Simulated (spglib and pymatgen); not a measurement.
**LaS: a form to analyse**

A powder of LaS is cubic.

Simulated powder pattern, Cu Kα, λ = 1.54184 Å (kinematic, ideal powder, no thermal factors, no anomalous dispersion; the 18 strongest lines at most, above 1 %, up to 2θ = 90°):

| 2θ (°) | I/Imax (%) |
|---|---|
| 26.24 | 68 |
| 30.39 | 100 |
| 43.51 | 72 |
| 51.52 | 34 |
| 53.99 | 25 |
| 63.22 | 12 |
| 69.67 | 14 |
| 71.75 | 32 |
| 79.87 | 24 |
| 85.83 | 11 |

Q: Index the lines and give the lattice centring and cell parameters.

A: With 1/d² = (h² + k² + l²)/a², the values of sin²θ stand in the ratios 3 : 4 : 8 : 11 : 12 : 16 : 19 : 20 : 24 : 27. Centring F, a = b = c = 5.8832 Å, α = β = γ = 90.00°. Lines: 26.24° (111), 30.39° (200), 43.51° (220), 51.52° (311), 53.99° (222), 63.22° (400), 69.67° (331), 71.75° (420), 79.87° (422), 85.83° (511)+(333). The structure behind the pattern has space group Fm-3m (No. 225); the lines alone need not fix it.

The structure is the DFT-relaxed one (GGA, GGA+U or r2SCAN) of Materials Project entry mp-2350. (spglib and pymatgen; tolerance 0.01 Å.)
